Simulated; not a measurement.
Cr2CF2:
```yaml
crystal:
  lattice:
    - [3.03911, 0.00000, 0.00000]
    - [-1.51956, 2.63195, 0.00000]
    - [0.00000, 0.00000, 35.00000]
  atoms:
    - { symbol: F, position: [0.33333, 0.66667, 0.43682] }
    - { symbol: Cr, position: [0.66667, 0.33333, 0.47124] }
    - { symbol: C, position: [0.00000, 0.00000, 0.50000] }
    - { symbol: Cr, position: [0.33333, 0.66667, 0.52876] }
    - { symbol: F, position: [0.66667, 0.33333, 0.56318] }
```
The run is spin-polarised; directions of the spins, atom by atom: 0 ↓ 0 ↑ 0.
The layer is periodic in x and y and isolated along z.

Relaxed with PBE. Special points in fractions of this cell's reciprocal vectors: Γ (0.000, 0.000, 0.000); M (0.500, 0.000, 0.000); K (0.333, 0.333, 0.000).

Problem. List the band energies nearest the valence-band maximum at these points for the unnamed program at the PBE level (PAW).

Solution. In eV from the valence-band maximum; about four levels below and three above (degenerate sets whole), none deeper than 8.9 eV; points with the same levels are listed once.

```tsv
k	below	above
Γ ↑	-2.69 -2.69 -1.18 -1.18 -0.10	1.17 1.17 1.85 1.85
M ↑	-3.01 -1.70 -0.18 0.00	1.59 1.66 2.67
K ↑	-2.98 -0.74 -0.41 -0.18	2.09 2.15 2.21
```

Space group P-3m1 (M2XT2 MXene (fcc sites)-type). The layer was typed in or built on a layer type; whether it exists free-standing was not checked. The PBE relaxation kept the symmetry of its start, as lowered by the spin order; its stability against distortions is not shown here. Magnetic state: antiferromagnetic, chosen from 4 collinear starts compared on coarse meshes (ties went to the first, and starts can fall back to one state), not a proven ground state. No Hubbard U is applied. Point labels and valley counts follow the cell and symmetry of the run, lower than the named group.

Potentials: the later of the program's two PAW sets.
